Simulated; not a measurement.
Ac3Sn (antiAuCu3 structure)

Method: PBEsol, scalar-relativistic; no spin polarisation; PAW, 600 eV, Γ-centred 6×6×6 mesh, 0.05 eV Gaussian smearing; PAW files: the program's generated set soft_2.

```
Ac Sn
1.0
     5.21510    0.00000    0.00000
     0.00000    5.21510    0.00000
     0.00000    0.00000    5.21510
Ac Sn
3 1
Direct
  0.00000 0.50000 0.50000
  0.50000 0.50000 0.00000
  0.50000 0.00000 0.50000
  0.00000 0.00000 0.00000
```

The start was a prototype's sites filled with these elements, not a measured cell.

The cell is relaxed to zero pressure at this level.

The cell has space group Pm-3m (read at 0.01 Å). In it the stress is 0.00, 0.00, 0.00, 0.00, 0.00, 0.00 GPa and the largest force component 0.000 eV/Å. Each change below starts from this cell, without further relaxation. Stress is in GPa, positive in compression, in the order xx, yy, zz, yz, xz, xy; energies are counted from the cell above and are free energies with the smearing's entropy, which match forces and stress in a metal.

Q: One atom was moved along a Cartesian axis, and these forces appeared. Which atom, and about how far?
| atom | Fx (eV/Å) | Fy | Fz |
| --- | --- | --- | --- |
| Ac1 | 0.197 | 0.000 | 0.000 |
| Ac2 | -0.266 | 0.000 | 0.000 |
| Ac3 | 0.008 | 0.000 | 0.000 |
| Sn4 | 0.061 | 0.000 | 0.000 |

A: Atom 2 (Ac) is moved by 0.08 Å along x; the energy changes by 10.6 meV per cell.

Q: A single strain component, atoms carried along, gave the stress -0.56, -1.10, -0.56, 0.00, 0.00, 0.00. Which component, and about how large?

A: An engineering strain of 2 % in yy; the energy changes by 10.1 meV per cell.

Spin–orbit coupling, which matters for such heavy elements, is left out.

Cost: 3 timed runs behind this (PBEsol single point; inputs of 4 atoms) took 10 to 21 s of wall time each, on 4 threads (processor not recorded). The program was a development build.
